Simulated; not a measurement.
Total density of states per atom from DFT-PBEsol with PAW potentials, in 0.25 eV bins, energy from the Fermi level:

```
E (eV) | states/eV/atom
    -7.85 | ## 0.17
    -7.60 | ## 0.18
    -7.35 | ## 0.20
    -7.10 | ## 0.21
    -6.85 | ## 0.21
    -6.60 | ### 0.22
    -6.35 | ### 0.24
    -6.10 | ### 0.26
    -5.85 | ### 0.28
    -5.60 | ### 0.26
    -5.35 | ### 0.27
    -5.10 | #### 0.31
    -4.85 | #### 0.38
    -4.60 | #### 0.37
    -4.35 | ##### 0.45
    -4.10 | ######## 0.70
    -3.85 | ########### 0.91
    -3.60 | ####### 0.61
    -3.35 | ######## 0.72
    -3.10 | #################### 1.67
    -2.85 | ##################### 1.81
    -2.60 | ################ 1.38
    -2.35 | ################### 1.58
    -2.10 | ############# 1.10
    -1.85 | ##################### 1.77
    -1.60 | ############################## 2.55
    -1.35 | ########################### 2.31
    -1.10 | ################### 1.64
    -0.85 | ######## 0.67
    -0.60 | ###### 0.52
    -0.35 | ##### 0.46
    -0.10 | ##### 0.45
     0.15 | ###### 0.51
     0.40 | #### 0.33
     0.65 | #### 0.32
     0.90 | #### 0.34
     1.15 | #### 0.30
     1.40 | ### 0.26
     1.65 | ### 0.23
     1.90 | ## 0.21
     2.15 | ### 0.30
     2.40 | ##### 0.39
     2.65 | ##### 0.40
     2.90 | #### 0.31
     3.15 | ### 0.26
     3.40 | ### 0.23
     3.65 | ### 0.25
     3.90 | ### 0.29
     4.15 | ##### 0.39
     4.40 | ##### 0.44
     4.65 | ##### 0.44
```

Task: Pick the material that matches.
(A) AlOs, CsCl type
(B) AlN, zinc blende
(C) TiSi2, Cmcm (Ti on 4c, Si on 4c, Si on 4c)
(D) AlNi, Cmcm (Al on 4c, Ni on 4c)

Result: D, AlNi, Cmcm (Al on 4c, Ni on 4c). Within 0.5 eV of the Fermi level: Ni 3d 49 %, Al 3p 36 %, Al 3s 5 %. Projections are on Löwdin-orthogonalised atomic valence shells; empty p or d shells of many metals are not among them.

The start of the workflow was typed in or built on a structure type; neither database checked (COD, Materials Project) lists it. It is not the phase usual at ambient conditions (space group No. 221). The PBEsol relaxation kept the symmetry of its start; whether a distortion lowers the energy is not shown. The workflow began spin-polarised and lost its moments.

Potentials: the earlier of the program's two PAW sets. The files were generated under PBE; for other functionals the program regenerates the frozen cores, and for LDA and PBEsol the local potential too.
